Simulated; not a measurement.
input.yaml:

```yaml
crystal:
  lattice:
    - [4.1172208145, 0.0, 0.0]
    - [0.0, 4.1172208145, 0.0]
    - [0.0, 0.0, 4.1172208145]
  atoms:
    - { symbol: Cm, position: [0.0, 0.0, 0.0], spin: 7.39 }
    - { symbol: Cu, position: [0.0, 0.5, 0.5] }
    - { symbol: Cu, position: [0.5, 0.5, 0.0] }
    - { symbol: Cu, position: [0.5, 0.0, 0.5] }
basis:
  ecutwfc: 420
  ecutrho_ratio: 4
kpoints:
  mp_grid: { grid: [8, 8, 8] }
hamiltonian:
  xc: pbesol
scf:
  occupations: { method: gaussian, width: 0.05 }
output:
  forces: true
  stress: true
  eigenvalues: true
  populations: true
magnetization:
  spin_polarized: true
```

The cell came from substitution into a structure type; no database entry of this phase was matched, which doesn't show that none exists.

What the program printed, in part:

```
Pseudopotentials: kind: paw
Pseudopotential: Cm, paw, valence charge 18, recommended cutoff 420 eV (normal), Cm.paw
Pseudopotential: Cu, paw, valence charge 19, recommended cutoff 420 eV (normal), Cu.paw
Crystal: 4 atoms, lattice volume = 69.793 Å³
Basis set: ecut = 420 eV, 1357 PW (Γ), exchange–correlation on 60×60×60 points (8 copies of the dense FFT grid, shifted against one another)
Bands: 50, of which v1, the nominal top of the filled ones, is band 38 counted from 1 (37 counted from 0)
Symmetry: 48 space group operations
Space group: Pm-3m (ITA 221), of the structure as read, at distance tolerance 4.1e-5 Å
Magnetic group: BNS 221.92 (UNI 1594), of the structure as read, at distance tolerance 4.1e-5 Å
k-points: 35 of 512
Initial density: superposition of atomic densities (chi_scale 0.1, normalization cell, long waves kept (reshape's long-wave potential 0.00 eV rms))
Starting moments: Σ|m| = 7.39 μB on 1 of 4 sites
Initial wavefunctions: pseudopotential atomic-orbital guess
Functional: x = pbesol(κ = 0.804, μ = 0.12346), c = pbesol(β = 0.046)
```

SCF trace (energy estimate counted from the last row):
| iteration | ΔE (eV) | density residual (eV) | M (μB) |
| --- | --- | --- | --- |
| 1 | -15.354 | 1.81e2 | 7.946 |
| 2 | -6.386 | 1.22e1 | 7.193 |
| 3 | -0.576 | 6.01e-1 | 7.296 |
| 4 | -0.023 | 1.21e0 | 7.276 |
| 5 | -0.021 | 6.71e-1 | 7.218 |
| 6 | -0.010 | 1.97e-1 | 7.295 |
| 7 | 4.8e-03 | 2.19e-2 | 7.322 |
| 8 | -0.006 | 5.69e-3 | 7.338 |
| 9 | -2.5e-03 | 1.32e-2 | 7.344 |
| 10 | 6.2e-04 | 2.83e-4 | 7.356 |
| 11 | 1.4e-04 | 2.62e-4 | 7.355 |
| 12 | 7.0e-06 | 6.34e-6 | 7.352 |
| 13 | 5.0e-06 | 4.68e-6 | 7.352 |
| 14 | 1.0e-06 | 5.83e-7 | 7.351 |
| 15 | 0.000 | 2.34e-8 | 7.350 |
| 16 | 0.000 | 2.74e-9 | 7.350 |

```
SCF 1 converged in 16 iterations: F = -35759.080513 eV  dr2 = 2.74e-9
SCF converged after 16 iterations
Magnetization: 7.3503 μB (41.1752 up, 33.8248 down)
Absolute magnetization: 7.3591 μB (∫|ρ↑−ρ↓|, with the PAW one-centre terms)
Per-site moments (μB) at R_I (Å): [(6.68343, 1.20092), (0.09264, 1.20092), (0.09264, 1.20092), (0.09264, 1.20092)]
Free energy (F): -35759.080513 eV
E sigma→0 (E₀):  -35759.078250 eV
Entropy (-TS):   -0.004527 eV (-1.132 meV/atom)
Fermi energy:    14.912398 eV
--- Forces (eV/Å), atoms counted from 1 ---
  atom   1  Cm     0.00000000     0.00000000     0.00000000
  atom   2  Cu     0.00000000     0.00000000     0.00000000
  atom   3  Cu     0.00000000     0.00000000     0.00000000
  atom   4  Cu     0.00000000     0.00000000     0.00000000
--- Stress (GPa, compression-positive) ---
       -4.094069       0.000000       0.000000
        0.000000      -4.094069       0.000000
        0.000000       0.000000      -4.094069
  P = ⅓ Tr σ = -4.0941 GPa (-40.941 kbar)
--- Löwdin populations: 4 sites ---
  site symbol       q [e]    m [muB]
     0     Cm     18.7015     7.1751
     1     Cu     18.6637     0.0507
     2     Cu     18.6637     0.0507
     3     Cu     18.6637     0.0507
```

In short (PBEsol): pressure -4.1 GPa, gap on the mesh zero (metallic), site spin moments Cm 6.68; Cu 0.09 μB.

It took of the order of 50 core-seconds on a shared host.

Total energies depend on the potentials used, so only differences within one code and one set of settings carry meaning.

Without a U the 5f levels of Cm lie too near the Fermi level, so their share of the states there, and what hangs on it, is overstated. Spin–orbit coupling, which matters for such heavy elements, is left out. Site moments are of spin, integrated over atomic spheres. Only parallel moments were tried, so the real magnetic order may be another.
